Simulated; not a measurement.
MgO (CsCl type, space group No. 221), a = 2.634 Å, b = 2.634 Å, c = 2.634 Å, α = 90.00°, β = 90.00°, γ = 90.00°.

Relaxed with PBEsol. DFT-PBEsol with PAW potentials gives a gap of 2.47 eV.

Task: What gap does HSE06 give on the same cell (PAW)?

Result: 4.07 eV, 1.60 eV more. The hybrid was solved on a coarser mesh and at special points; its gap is the smallest among all of these.

| k | v1 PBEsol | c1 PBEsol | v1 HSE06 | c1 HSE06 |
|---|---|---|---|---|
| Γ | -1.01 | 2.47 | -1.08 | 4.07 |
| R | -3.65 | 7.37 | (withheld) | (withheld) |
| M | 0.00 | 4.86 | (withheld) | (withheld) |
| X | -0.56 | 6.92 | (withheld) | (withheld) |

Task: Top valence (v1) and lowest conduction level (c1) in eV from each method's valence maximum (which need not be a listed point): supply the withheld HSE06 values.

Result: 
- R, v1 HSE06: -3.90
- R, c1 HSE06: 9.19
- M, v1 HSE06: 0.00
- M, c1 HSE06: 6.58
- X, v1 HSE06: -0.60
- X, c1 HSE06: 8.76

Cost on shared cores: the PBEsol run (SCF on a 10×10×10 mesh, then bands and DOS) about 5 core-seconds (a rough figure), the HSE06 run (SCF on 8×8×8, then a few points) roughly 30 core-seconds; the tasks are unlike.

Space group Pm-3m (CsCl type). This is a known high-pressure phase of the composition, computed here at zero pressure and temperature. The cell was relaxed with PBEsol under the symmetry of its start. At this level the phase is dynamically unstable (imaginary phonons).

Potentials: the earlier of the program's two PAW sets. The files were generated under PBE; for other functionals the program regenerates the frozen cores, and for LDA and PBEsol the local potential too.
